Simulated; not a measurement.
BeSe (zinc blende, F-43m), r²SCAN in a plane-wave PAW code, all energies at zero smearing, with the estimated change up to a 700 eV cutoff added, with one set of potentials and settings (totals compare only within such a set). Cell of 2 atoms (1 Se, 1 Be): -5573.341 eV.

```tsv
element	reference phase	E (eV/atom)
Se	P3_121, 3 atoms in the cell	-5478.1269
Be	P6_3/mmc, 2 atoms in the cell	-93.3347
```

Formation energy per atom, worked out: (-5573.341 − 1×(-5478.1269) − 1×(-93.3347))/2 = -0.940 eV/atom (-91 kJ per mol of atoms), at 0 K, without zero-point energy or fitted corrections.

The cell was relaxed with r²SCAN under the symmetry of its start; phonons on a q-mesh show no instability. The references are the lowest solids computed at this level, not always the standard phases.

Potentials: the later of the program's two PAW sets.
